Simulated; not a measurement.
ZrS₂ (CdI2 type, P-3m1) at seven volumes, plane-wave PAW PBE+D3(BJ), shape and atoms relaxed at each. One row is withheld.

| V (Å³/atom) | P (GPa) |
|---|---|
| 19.853 | 4.76 |
| 20.508 | 2.75 |
| 21.162 | 1.19 |
| 21.817 | 0.00 |
| 22.471 | -0.83 |
| 23.126 | ? |
| 23.780 | -1.70 |

Problem. Fit the shown pressures and predict the withheld one.

Solution. P = (3/2)B₀(x^(7/2) − x^(5/2))[1 + (3/4)(B′ − 4)(x − 1)] with x = (V₀/V)^(2/3). Least squares on the six rows gives V₀ = 21.832 Å³/atom, B₀ = 32.0 GPa, B′ = 10.13. At V = 23.126, x = 0.9623 and P = -1.36 GPa. The run itself gave -1.35 GPa.

The PBE+D3(BJ) relaxation kept the symmetry of its start. The run is not spin-polarised.

Potentials: the later of the program's two PAW sets.
